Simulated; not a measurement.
KCl (rock salt, Fm-3m) at seven volumes, the unnamed program at the HSE06 level (PAW), scaled uniformly. One row is withheld.

```json
[
 {"V (Å³/atom)": "29.053", "P (GPa)": "2.05", "gap on the k-mesh (eV)": "6.77"},
 {"V (Å³/atom)": "30.010", "P (GPa)": "1.24", "gap on the k-mesh (eV)": "6.64"},
 {"V (Å³/atom)": "30.968", "P (GPa)": "0.57", "gap on the k-mesh (eV)": "6.52"},
 {"V (Å³/atom)": "31.926", "P (GPa)": "0.00", "gap on the k-mesh (eV)": "6.41"},
 {"V (Å³/atom)": "32.884", "P (GPa)": "-0.47", "gap on the k-mesh (eV)": "6.30"},
 {"V (Å³/atom)": "33.842", "P (GPa)": "-0.87", "gap on the k-mesh (eV)": "6.21"},
 {"V (Å³/atom)": "34.799", "P (GPa)": "?", "gap on the k-mesh (eV)": "?"}
]
```

Fit the shown pressures and predict the withheld one.

P = (3/2)B₀(x^(7/2) − x^(5/2))[1 + (3/4)(B′ − 4)(x − 1)] with x = (V₀/V)^(2/3). Least squares on the six rows gives V₀ = 31.929 Å³/atom, B₀ = 17.2 GPa, B′ = 4.89. At V = 34.799, x = 0.9442 and P = -1.20 GPa. The run itself gave -1.20 GPa.

Do the same for the gap.

A parabola in y = ln(V/V₀) gives E_g = 6.41 + (-3.6)y + (3)y² eV; at y = 0.0861 that is 6.12 eV. The run gave 6.11 eV.

The cell was relaxed with HSE06 under the symmetry of its start.

Potentials: the later of the program's two PAW sets.
